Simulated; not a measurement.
## Data sheet: TaRu (DFT)

TaRu:
```xyz
2
Lattice="3.1733 0.0000 0.0000 0.0000 3.1733 0.0000 0.0000 0.0000 3.1733" Properties=species:S:1:pos:R:3 pbc="T T T"
Ta     1.5866     1.5866     1.5866
Ru     0.0000     0.0000     0.0000
```

Space group Pm-3m (No. 221), CsCl type; conventional cell a = 3.1733 Å, b = 3.1733 Å, c = 3.1733 Å, α = 90.00°, β = 90.00°, γ = 90.00°.

Method: PBE in a plane-wave PAW code. Geometry: relaxed at this level of theory. Other levels are named where they apply.

### Cell and energy

| Quantity | Result |
|---|---|
| Volume per atom | 15.98 Å³ |
| Density | 14.66 g/cm³ |
| Formation energy from the elements (no fitted shifts) | -0.27 eV/atom |

### Electronic structure

| Item | Result |
|---|---|
| Electronic character | metallic (no gap) |
| Density of states at the Fermi level | 1.8 states/eV per atom (mean over ±0.08 eV) |
| Gap with spin–orbit coupling | none (metallic) |

### Mechanics

| Quantity | Value |
|---|---|
| Bulk modulus (Birch–Murnaghan fit) | 250 GPa |
| Pressure derivative B′ | 4.4 |
| Elastic constants (relaxed ions, GPa) | C11 = 152, C12 = 301, C44 = 81.5 |
| Mechanical stability | unstable (C has a negative eigenvalue) |

### Phonons

| Item | Result |
|---|---|
| Highest zone-centre frequency | 138 cm⁻¹ |
| Zone-centre stability | no imaginary mode at Γ |

### Charges

| Quantity | Value |
|---|---|
| Bader charges | Ta +1.09, Ru -1.09 e |

The workflow started from a Materials Project entry (that database holds measured and hypothetical structures alike); the Crystallography Open Database files this formula in space group No. 221, but the cells were not matched. Whether it is the stable phase at ambient conditions was not checked. Symmetry was held in the PBE relaxation. The run is not spin-polarised. As this level gives no gap, shear constants depend on the k-mesh and smearing (Fermi–Dirac, 0.1 eV here). As this level gives no gap, phonon frequencies hold no LO–TO term and depend on the k-mesh and smearing (Fermi–Dirac, 0.1 eV here). On the denser mesh and wider smearing of the elastic run this cell carries a stress of 0.4 GPa. The references are the lowest solids computed at this level, not always the standard phases. Scalar-relativistic: spin–orbit coupling is off unless named, which matters more the heavier the elements.

Potentials: the later of the program's two PAW sets.
